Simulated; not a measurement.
# Polymorphs of CsTlS

The calculation used DFT PBE, scalar-relativistic, plane waves, PAW. Settings: cutoff 420 eV, Γ-centred meshes spaced at most about 0.3 Å⁻¹, and about 0.25 Å⁻¹ or finer for metals (2π included), Gaussian smearing. No spin polarisation.

The zero of energy is the elements' standard structures at the same level; no fitted shifts are applied.

Temperature and zero-point effects are left out. The comparison covers the computed candidates alone. These runs have no spin–orbit coupling, which can matter for Tl. Kohn–Sham gaps at this level usually fall short of measured ones. The missing spin–orbit coupling can work the other way here. The reference form of S is held partly by dispersion forces, which this level lacks.

Invented guesses were relaxed alike, and ends that match in structure were merged. ΔE counts from the first row. Coordination counts S atoms around Cs and Tl (those within 1.25 times the shortest such distance or 1.15 times the sum of covalent radii, 1.27 where that leaves under three; the shortest distance is added where it exceeds 1.18 times the sum of covalent radii). The ends were matched against large subsets of the Crystallography Open Database and the Materials Project, so a missing match doesn't prove that a structure is unreported.

```csv
#,reached from,type and space group,atoms,Å³/atom,coordination,ΔE (meV/atom),gap on mesh (eV),in databases
1,random cell,P4/mmm (No. 123),3,48.1,"Cs 4, Tl 2",0,0.00,no match
2,MgNiH type (P4/mmm),P4/mmm (No. 123),3,44.4,"Cs 2, Tl 4 from 3.2 Å",97,0.00,no match
3,LuCuGe type (P-6m2),P-6m2 (No. 187),3,39.1,"Cs 3, Tl 6 from 3.9 Å",224,0.40,no match
```

The lowest: Space group P4/mmm (No. 123), tetragonal, a = 5.049 Å, c = 5.664 Å. Around Cs lie 4 S at 3.57 Å, 8 Tl at 4.56 Å and 4 Cs at 5.05 Å; around Tl lie 2 S at 2.83 Å, 8 Cs at 4.56 Å and 4 Tl at 5.05 Å; S has 2 Tl at 2.83 Å and 4 Cs at 3.57 Å. Its energy over the elements is −0.48 eV/atom. A negative formation energy is needed for stability but isn't enough: competing phases decide. An observed structure of this formula, if there is one, may be missing.

```xyz
3
Lattice="5.0485 0.0000 0.0000 0.0000 5.0485 0.0000 0.0000 0.0000 5.6638" Properties=species:S:1:pos:R:3 pbc="T T T"
Cs    2.5243    2.5243    2.8319
Tl    0.0000    0.0000    0.0000
S     0.0000    0.0000    2.8319
```

The second: Space group P4/mmm (No. 123), tetragonal, a = 4.510 Å, c = 6.552 Å. Cs has 2 S at 3.28 Å, 4 Cs at 4.51 Å and 8 Tl at 4.57 Å; Tl is surrounded by 4 S at 3.19 Å, 4 Tl at 4.51 Å and 8 Cs at 4.57 Å; around S lie 4 Tl at 3.19 Å and 2 Cs at 3.28 Å. Counting S atoms around Cs and Tl, the first has Cs 4, Tl 2 and the second has Cs 2, Tl 4 from 3.2 Å. Cells relaxed within their symmetry can be saddle points. Some types were kept out of the candidates beforehand, so the set may lack a known form.
